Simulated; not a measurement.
Monolayer Ta₂CF₂ (M2XT2 MXene (fcc sites)-type, P-3m1 in the vacuum cell, 5 atoms) under equal strain ε along x and y, atoms relaxed, PBE (plane waves, PAW). Strained cells keep size and symmetry, so buckling is not allowed; words on stability below refer to the unstrained layer.

| ε (%) | tension xx (N/m) |
|---|---|
| -4 | -10.36 |
| -2 | -4.75 |
| 0 | -0.01 |
| 2 | ? |
| 4 | 4.61 |

### Question
Fit the shown tensions and predict the withheld one.

### Answer
A parabola gives σ = -0.13 + 188.1ε + (-1727)ε² N/m, whose slope estimates C11 + C12. At ε = 0.02 that is 2.94 N/m. The run itself gave 3.34 N/m.

The layer was typed in or built on a layer type; whether it exists free-standing was not checked. The cell was relaxed with PBE under the symmetry of its start; its stability against distortions is not shown here. No spin polarisation was allowed. Scalar-relativistic: spin–orbit coupling is off unless named, which matters more the heavier the elements.

Potentials: the later of the program's two PAW sets.
